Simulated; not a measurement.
Task: Each is relaxed and computed with an electronic-structure code at the r²SCAN level (PAW). Which is the only one with a gap?
A) MnGe2, I4/mcm (Mn on 4a, Ge on 8h)
B) Mn3Si, P4/mmm (Mn on 2g, Mn on 1c, Si on 1d)
C) MnGe, P2_13 (Mn on 4a, Ge on 4a)
D) MnSe, nearly zinc blende

Result: D, MnSe, nearly zinc blende. MnSe: gap 2.25 eV (indirect); MnGe2: metal; Mn3Si: metal; MnGe: metal. Spin orders computed, not proven ground states: MnSe, nearly zinc blende antiferromagnetic; MnGe2, I4/mcm (Mn on 4a, Ge on 8h) ferromagnetic; Mn3Si, P4/mmm (Mn on 2g, Mn on 1c, Si on 1d) ferrimagnetic; MnGe, P2_13 (Mn on 4a, Ge on 4a) ferromagnetic. Standing as an ambient phase not checked: MnSe, nearly zinc blende; MnGe2, I4/mcm (Mn on 4a, Ge on 8h); Mn3Si, P4/mmm (Mn on 2g, Mn on 1c, Si on 1d); MnGe, P2_13 (Mn on 4a, Ge on 4a). All cells were relaxed under the symmetry of their starts (and spin orders); stability against distortions was not tested throughout. Spin–orbit coupling is left out wherever it is not named.

Potentials: the later of the program's two PAW sets.
